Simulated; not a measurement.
MnF$_{2}$:
```
MnF2
1.0
    4.94064     0.00000     0.00000
    0.00000     5.80030     0.00000
    0.00000     0.00000     5.34128
Mn F
4 8
Direct
  0.50000   0.17041   0.75000
  0.50000   0.82959   0.25000
  0.00000   0.32959   0.25000
  0.00000   0.67041   0.75000
  0.72844   0.10705   0.07955
  0.27156   0.89295   0.92045
  0.77156   0.39295   0.57955
  0.22844   0.60705   0.42045
  0.22844   0.39295   0.92045
  0.77156   0.60705   0.07955
  0.27156   0.10705   0.42045
  0.72844   0.89295   0.57955
```
The run started spin-polarised and ended antiferromagnetic, with the moments of the first two Mn atoms opposite to those of the other two.

Relaxed with r²SCAN. Special points in fractions of this cell's reciprocal vectors: Γ (0.000, 0.000, 0.000); Z (0.000, 0.500, 0.000); D (0.000, 0.500, 0.500); B (0.000, 0.000, 0.500); A (-0.500, 0.000, 0.500); E (-0.500, 0.500, 0.500); C2 (-0.500, 0.500, 0.000); Y2 (-0.500, 0.000, 0.000).

Problem. List the band energies nearest the valence-band maximum at these points for DFT-r²SCAN with PAW potentials.

Solution. In eV from the valence-band maximum; about four levels below and three above (degenerate sets whole), none deeper than 8.9 eV; points with the same levels are listed once.

| k | below | above |
|---|---|---|
| Γ ↑ | -0.50 -0.28 -0.18 -0.16 | 3.03 4.23 4.30 |
| Z ↑ | -0.47 -0.38 -0.13 -0.11 | 4.30 4.30 4.33 |
| D ↑ | -0.39 -0.39 -0.12 -0.12 | 4.20 4.20 4.38 4.38 |
| B ↑ | -0.50 -0.50 -0.03 -0.03 | 4.13 4.13 4.37 4.37 |
| A ↑ | -0.43 -0.43 -0.12 -0.12 | 4.19 4.19 4.39 4.39 |
| E ↑ | -0.54 -0.54 -0.09 -0.09 | 4.25 4.25 4.40 4.40 |
| C2 ↑ | -0.43 -0.41 -0.25 -0.08 | 4.31 4.31 4.36 |
| Y2 ↑ | -0.49 -0.28 -0.11 -0.05 | 4.27 4.31 4.33 |

Space group Pbcn. The workflow started from a Materials Project entry (that database holds measured and hypothetical structures alike); the Crystallography Open Database copy checked does not list it. COD files the formula under space group No. 136, so this cell is another polymorph or a model. Whether it is the stable phase at ambient conditions was not checked. Symmetry was held in the r²SCAN relaxation, as lowered by the spin order; its stability against distortions is not shown here. The final state is antiferromagnetic, chosen from 4 collinear starts compared on coarse meshes (ties went to the first, and starts can fall back to one state), not a proven ground state. Other orbital occupations within this spin state were not tried. No Hubbard U is applied. Point labels and valley counts follow the cell and symmetry of the run, lower than the named group.

Potentials: the later of the program's two PAW sets.
